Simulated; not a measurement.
Two-dimensional SnCH₃, first-principles data

SnCH3:
```
CELL_PARAMETERS angstrom
      4.63830     0.00000     0.00000
     -2.31915     4.01689     0.00000
      0.00000     0.00000    38.00000
ATOMIC_POSITIONS crystal
  Sn 0.33333 0.66667 0.48833
  Sn 0.66667 0.33333 0.51144
  C  0.33333 0.66667 0.43104
  H  0.58828 0.79414 0.42133
  H  0.20586 0.79414 0.42133
  H  0.20586 0.41172 0.42133
  C  0.66667 0.33333 0.56893
  H  0.92137 0.46068 0.57867
  H  0.53932 0.46068 0.57867
  H  0.53932 0.07863 0.57867
```
Free-standing layer in the xy plane with vacuum along z and no interaction between images.

Method: the unnamed program at the r²SCAN+D4 level (PAW). Lattice and atoms are relaxed at this level; other levels are named.

**Structure**

| Quantity | Value |
|---|---|
| In-plane lattice | a = 4.638 Å |
| Distance between the outermost nuclei | 5.98 Å |

**Electronic structure**

| Property | Result |
|---|---|
| Band gap | 0.71 eV (direct) |
| Valence-band maximum | at Γ |
| Conduction-band minimum | at Γ |
| Ionisation potential (Kohn–Sham) | 4.16 eV |
| Electron affinity (Kohn–Sham) | 3.45 eV |
| Electron effective mass, in the valley at Γ | 0.041 mₑ |
| Hole effective mass, in the valley at Γ | band 1: 0.45 mₑ; band 2: 0.040 mₑ |
| Electron effective mass with spin–orbit coupling, in the valley at Γ | band 1: 0.038 mₑ; band 2: 0.037 mₑ |
| Hole effective mass with spin–orbit coupling, in the valley at Γ | 0.052 mₑ |
| Gap with spin–orbit coupling | 0.50 eV |
| HSE06 gap on the r²SCAN+D4 cell | 1.06 eV |
| HSE06 ionisation potential | 4.38 eV |

Space group P3m1 (capped honeycomb (chair)-type). The layer was typed in or built on a layer type; whether it exists free-standing was not checked. Symmetry was held in the r²SCAN+D4 relaxation; whether a distortion lowers the energy is not shown. Scalar-relativistic: spin–orbit coupling is off unless named, which matters more the heavier the elements.

Potentials: the later of the program's two PAW sets.
